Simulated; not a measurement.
A run. Input:

Input:
```yaml
crystal:
  lattice:
    - [0.0, 2.5888796501, 2.5888796501]
    - [2.5888796501, 0.0, 2.5888796501]
    - [2.5888796501, 2.5888796501, 0.0]
  atoms:
    - { symbol: Yb, position: [0.0, 0.0, 0.0] }
kpoints:
  mp_grid: { grid: [14, 14, 14] }
hamiltonian:
  xc: r2scan
  dispersion: d4
  pseudopotentials: { kind: paw }
scf:
  occupations: { method: gaussian, width: 0.1 }
relax:
  f_tol: 0.01
  max_steps: 60
  cell: { stress_tol: 0.008 }
output: { eigenvalues: true }
```

Output (shortened):

```
Pseudopotential: Yb, paw, valence charge 24
Functional definition: r2SCAN
Crystal: 1 atoms, lattice volume = 34.703 Å³
Basis set: ecut = 500 eV, 893 PW (Γ), exchange–correlation on 108×108×108 points (64 copies of the dense FFT grid, shifted against one another)
Bands: 16, of which v1, the nominal top of the filled ones, is band 12 counted from 1 (11 counted from 0)
Symmetry: 48 space group operations
Space group: Fm-3m (ITA 225), of the structure as read, at distance tolerance 3.3e-5 Å
k-points: 104 of 2744
SCF iter   1: F=—  HF=-13805.968147 eV  |F-HF|=—  |Δ(HF+E_count)|=         —  Δρ=3.84e-2  dr2=4.34e-1  dr2_τ=1.38e-3  ethr=1.77e-3  ⟨swp⟩=5.4  Hψ=8857  notcnv=0
preconditioner: auto → none
SCF iter   2: F=—  HF=-13808.772426 eV  |F-HF|=—  |Δ(HF+E_count)|=    2.80e0  Δρ=4.40e-1  dr2=5.48e1  dr2_τ=4.92e-2  ethr=1.77e-3  ⟨swp⟩=5.6  Hψ=5369  notcnv=0  defer=124  recentre
SCF iter   3: F=—  HF=-13805.949566 eV  |F-HF|=—  |Δ(HF+E_count)|=    2.82e0  Δρ=3.15e-2  dr2=2.91e-1  dr2_τ=1.14e-3  ethr=1.77e-3  ⟨swp⟩=3.6  Hψ=4614  notcnv=0
SCF iter   4: F=—  HF=-13805.907467 eV  |F-HF|=—  |Δ(HF+E_count)|=   4.21e-2  Δρ=1.83e-2  dr2=1.01e-1  dr2_τ=2.20e-4  ethr=1.21e-3  ⟨swp⟩=2.4  Hψ=3176  notcnv=0
SCF iter   5: F=—  HF=-13805.900088 eV  |F-HF|=—  |Δ(HF+E_count)|=   7.38e-3  Δρ=8.08e-3  dr2=1.72e-2  dr2_τ=1.07e-4  ethr=4.21e-4  ⟨swp⟩=2.6  Hψ=3611  notcnv=0
SCF iter   6: F=—  HF=-13805.899717 eV  |F-HF|=—  |Δ(HF+E_count)|=   3.72e-4  Δρ=5.96e-3  dr2=1.13e-2  dr2_τ=5.05e-5  ethr=7.18e-5  ⟨swp⟩=2.0  Hψ=2583  notcnv=0
SCF iter   7: F=—  HF=-13805.899587 eV  |F-HF|=—  |Δ(HF+E_count)|=   1.29e-4  Δρ=5.96e-3  dr2=1.05e-2  dr2_τ=1.86e-5  ethr=4.70e-5  ⟨swp⟩=1.0  Hψ=2312  notcnv=0
SCF iter   8: F=—  HF=-13805.899286 eV  |F-HF|=—  |Δ(HF+E_count)|=   3.02e-4  Δρ=5.09e-3  dr2=7.43e-3  dr2_τ=2.65e-6  ethr=4.36e-5  ⟨swp⟩=1.0  Hψ=1664  notcnv=0
SCF iter  15: F=-13805.898571 eV  HF=-13805.898571 eV  |F-HF|=2.79e-9  |Δ(HF+E_count)|=   2.18e-8  Δρ=3.17e-6  dr2=2.95e-9  dr2_τ=2.02e-12  ethr=4.17e-10  ⟨swp⟩=3.8  Hψ=7261  notcnv=0
SCF 1 converged in 15 iterations: F = -13805.898571 eV  dr2 = 2.95e-9
relax step   1: F+E_penalty+E_count = -13805.89857127 eV  Δ(F+E_penalty+E_count) = +0.000e0 eV  max|allowed force component| = 0.000e0 eV/Å  Δτ_max = 0.0000 Å  P = -0.015 GPa  Ω = 34.703 Å³  (15 SCF iters, dr2 threshold 1.00e-7 eV, accepted)
Crystal: 1 atoms, lattice volume = 34.691 Å³
iter 1 solved again at ethr=1.64e-8 eV; its pass at ethr=3.10e-3 eV (dr2=3.94e-6 eV) is discarded
SCF iter   1: F=—  HF=-13805.898571 eV  |F-HF|=—  |Δ(HF+E_count)|=         —  Δρ=9.56e-5  dr2=2.46e-6  dr2_τ=1.14e-6  ethr=1.64e-8  ⟨swp⟩=2.0  Hψ=9687  notcnv=0
preconditioner: auto → Kerker (q_TF=auto, 2.566 Å⁻¹)
SCF iter   2: F=—  HF=-13805.898577 eV  |F-HF|=—  |Δ(HF+E_count)|=   5.92e-6  Δρ=3.02e-4  dr2=2.55e-5  dr2_τ=6.04e-8  ethr=1.03e-8  ⟨swp⟩=2.0  Hψ=2917  notcnv=0  recentre
SCF iter   3: F=—  HF=-13805.898573 eV  |F-HF|=—  |Δ(HF+E_count)|=   3.41e-6  Δρ=1.45e-5  dr2=5.40e-8  dr2_τ=2.78e-9  ethr=1.03e-8  ⟨swp⟩=2.4  Hψ=2985  notcnv=0
SCF iter   4: F=—  HF=-13805.898573 eV  |F-HF|=—  |Δ(HF+E_count)|=   1.89e-9  Δρ=6.01e-6  dr2=9.96e-9  dr2_τ=1.27e-9  ethr=2.25e-10  ⟨swp⟩=1.9  Hψ=1962  notcnv=0
SCF iter   5: F=—  HF=-13805.898573 eV  |F-HF|=—  |Δ(HF+E_count)|=   1.15e-9  Δρ=4.14e-6  dr2=3.99e-9  dr2_τ=4.57e-10  ethr=4.15e-11  ⟨swp⟩=2.0  Hψ=2909  notcnv=0
SCF iter   6: F=—  HF=-13805.898573 eV  |F-HF|=—  |Δ(HF+E_count)|=  2.91e-11  Δρ=2.39e-6  dr2=1.84e-9  dr2_τ=3.98e-11  ethr=1.66e-11  ⟨swp⟩=1.0  Hψ=1664  notcnv=0
SCF iter   7: F=—  HF=-13805.898573 eV  |F-HF|=—  |Δ(HF+E_count)|=  1.78e-10  Δρ=1.89e-6  dr2=1.13e-9  dr2_τ=7.04e-11  ethr=7.66e-12  ⟨swp⟩=1.0  Hψ=1664  notcnv=0
SCF iter   8: F=-13805.898573 eV  HF=-13805.898573 eV  |F-HF|=1.46e-11  |Δ(HF+E_count)|=  2.18e-11  Δρ=5.38e-7  dr2=7.89e-11  dr2_τ=2.94e-11  ethr=2.33e-12  ⟨swp⟩=4.0  Hψ=7271  notcnv=0
SCF 2 converged in 8 iterations: F = -13805.898573 eV  dr2 = 7.89e-11
relax step   2: F+E_penalty+E_count = -13805.89857347 eV  Δ(F+E_penalty+E_count) = -2.199e-6 eV  max|allowed force component| = 0.000e0 eV/Å  Δτ_max = 0.0000 Å  P = -0.007 GPa  Ω = 34.691 Å³  energy of the carried Pulay correction = +1.353e-6 eV  (8 SCF …
Crystal: 1 atoms, lattice volume = 34.691 Å³
iter 1 solved again at ethr=4.43e-8 eV; its pass at ethr=3.10e-3 eV (dr2=1.06e-5 eV) is discarded
SCF iter   1: F=—  HF=-13805.898572 eV  |F-HF|=—  |Δ(HF+E_count)|=         —  Δρ=1.29e-6  dr2=3.45e-10  dr2_τ=2.24e-11  ethr=4.43e-8  ⟨swp⟩=4.4  Hψ=15000  notcnv=0
preconditioner: auto → Kerker (q_TF=auto, 2.566 Å⁻¹)
SCF iter   2: F=—  HF=-13805.898572 eV  |F-HF|=—  |Δ(HF+E_count)|=   1.86e-7  Δρ=9.28e-6  dr2=2.43e-8  dr2_τ=1.11e-10  ethr=1.44e-12  ⟨swp⟩=4.1  Hψ=4932  notcnv=0
SCF iter   3: F=—  HF=-13805.898572 eV  |F-HF|=—  |Δ(HF+E_count)|=   3.28e-9  Δρ=1.16e-6  dr2=4.17e-10  dr2_τ=3.35e-11  ethr=1.44e-12  ⟨swp⟩=3.1  Hψ=3427  notcnv=0
SCF iter   4: F=—  HF=-13805.898572 eV  |F-HF|=—  |Δ(HF+E_count)|=  6.55e-11  Δρ=1.99e-7  dr2=1.77e-11  dr2_τ=4.39e-12  ethr=1.44e-12  ⟨swp⟩=2.0  Hψ=2397  notcnv=0
SCF iter   5: F=—  HF=-13805.898572 eV  |F-HF|=—  |Δ(HF+E_count)|=  1.46e-11  Δρ=5.69e-8  dr2=1.09e-12  dr2_τ=1.08e-13  ethr=7.36e-14 (applied; sched 1.00e-12)  ⟨swp⟩=2.0  Hψ=2914  notcnv=0
SCF iter   6: F=—  HF=-13805.898572 eV  |F-HF|=—  |Δ(HF+E_count)|=  7.28e-12  Δρ=2.93e-8  dr2=2.25e-13  dr2_τ=4.51e-13  ethr=1.00e-12  ⟨swp⟩=4.0  Hψ=8322  notcnv=0  recentre
SCF iter   7: F=—  HF=-13805.898572 eV  |F-HF|=—  |Δ(HF+E_count)|=  7.28e-12  Δρ=8.33e-8  dr2=1.54e-12  dr2_τ=1.75e-13  ethr=1.00e-12  ⟨swp⟩=5.2  Hψ=6685  notcnv=0
SCF iter   8: F=—  HF=-13805.898572 eV  |F-HF|=—  |Δ(HF+E_count)|=  1.82e-12  Δρ=2.75e-8  dr2=1.40e-13  dr2_τ=5.43e-14  ethr=1.00e-12  ⟨swp⟩=4.0  Hψ=7359  notcnv=0
SCF iter  10: F=-13805.898572 eV  HF=-13805.898572 eV  |F-HF|=3.64e-12  |Δ(HF+E_count)|=  1.82e-12  Δρ=4.56e-10  dr2=5.03e-17  dr2_τ=6.04e-18  ethr=1.00e-12  ⟨swp⟩=5.0  Hψ=6369  notcnv=0
SCF 3 converged in 10 iterations: F = -13805.898572 eV  dr2 = 5.03e-17
relax step   3: F+E_penalty+E_count = -13805.89857197 eV  Δ(F+E_penalty+E_count) = +1.496e-6 eV  max|allowed force component| = 0.000e0 eV/Å  Δτ_max = 0.0000 Å  P = -0.007 GPa  Ω = 34.691 Å³  stress off target by 7.24e-3 GPa  SCF on the basis re-selected at …
basis re-selected at this cell: Δ(F+E_penalty+E_count) = +1.496e-6 eV, ΔP =  0.000 GPa vs the last step
SCF converged after 10 iterations
Free energy (F): -13805.898572 eV
Harris-Foulkes:  -13805.898572 eV  (|F-HF|=3.64e-12)
Internal energy: -13805.894864 eV  (E = F + TS)
E sigma→0 (E₀):  -13805.896718 eV
Entropy (-TS):   -0.003708 eV (-3.708 meV/atom)
Fermi energy:    11.058942 eV
--- Per-component energies (eV) ---
  E_band       = 0.012266
  E_kinetic    = 354.931191
  E_local      = -6215.214157  (includes V_loc(G=0)·N_el)
  E_nonlocal   = 544.960927
  E_hartree    = 2704.780430
  E_xc         = -160.091360
  E_vxc        = -228.304727  (∫ρ·V_xc dr)
  E_paw        = -7363.394032  (= ΣΔE_a)
  E_vpaw       = 119.909024  (= ΣTr[D̂ρ^β])
  E_aug_tail   = 0.000002  (compensation charges beyond the density's cutoff)
  E_vtau       = 14.169148  (kinetic-family band-sum trace: ∫τ·v_τ [+ j·A + Jᵃ·Aᵃ] dr)
  E_ewald      = -3672.656288
  E_disp       = -0.060782  (pairwise vdW)
  E_core_change = 0.849206  (= ΣΔE_core)
  E_smearing   = -0.003708  (= −TS)
  E_closure    =  0.000000  (closes the sum)
  Σ components = -13805.898572   (vs F -13805.898572, Δ=0.00e0)
  [band-id]    e_kinetic+e_local+e_nonlocal+2·e_hartree+e_vxc+e_vpaw+e_augmentation_tail+e_vtau = 0.012266   (vs E_band 0.012266, Δ=1.94e-7)
--- Forces (eV/Å), atoms counted from 1 ---
  atom   1  Yb     0.00000000     0.00000000     0.00000000
  max |Σ_I F_I| component: 0.0 eV/Å
--- Stress (GPa, compression-positive) ---
       -0.007241       0.000000       0.000000
        0.000000      -0.007241       0.000000
        0.000000       0.000000      -0.007241
  P = ⅓ Tr σ = -0.0072 GPa (-0.072 kbar)
--- Band table (eV; the first three rows and the last of 104) ---
  k-point 0: bands = ["-42.1579", "-13.7259", "-13.7259", "-13.7259", "5.5809", "10.5881", "10.6663", "10.6663", "10.6663", "10.7269", "10.7269", "10.7269", "14.2814", "14.2814", "14.2814", "16.5624"]
  k-point 1: bands = ["-42.1569", "-13.7460", "-13.7284", "-13.7284", "5.7091", "10.5894", "10.6638", "10.6694", "10.6694", "10.7199", "10.7199", "10.7271", "14.0926", "14.3468", "14.3468", "16.4754"]
  k-point 2: bands = ["-42.1540", "-13.8018", "-13.7355", "-13.7355", "6.0826", "10.5933", "10.6571", "10.6774", "10.6774", "10.7027", "10.7027", "10.7276", "13.6254", "14.4930", "14.4930", "16.3154"]
  k-point 103: bands = ["-42.1302", "-14.0034", "-13.9533", "-13.8691", "10.5004", "10.5943", "10.6257", "10.6269", "10.6803", "10.6939", "10.7568", "10.9834", "11.7428", "12.1038", "14.5342", "18.6819"]
--- Relaxed structure (2 steps of the walk, 2 accepted, 1 SCFs on fresh bases) ---
  F+E_penalty+E_count = -13805.89857197 eV   max|allowed force component| = 0.000e0 eV/Å   (the final SCF, on the basis selected at the relaxed cell)
  cell:  # Å, volume = 34.6905 Å³
    - [0.0, 2.588572190909018, 2.588572190909018]
    - [2.588572190909018, 0.0, 2.588572190909018]
    - [2.588572190909018, 2.588572190909018, 0.0]
  atoms:
    - { symbol: Yb, position: [0.0, 0.0, 0.0] }
```

Cost: around 26 core-seconds (rough) on shared cores.

The cell was relaxed with r²SCAN+D4 under the symmetry of its start. No spin polarisation was allowed. The 4f shell is in the valence. No Hubbard U is applied. The pairwise dispersion correction was not fitted to metals. Scalar-relativistic: spin–orbit coupling is off unless named, which matters more the heavier the elements.

Potentials: the later of the program's two PAW sets.

The program is a plane-wave DFT code.
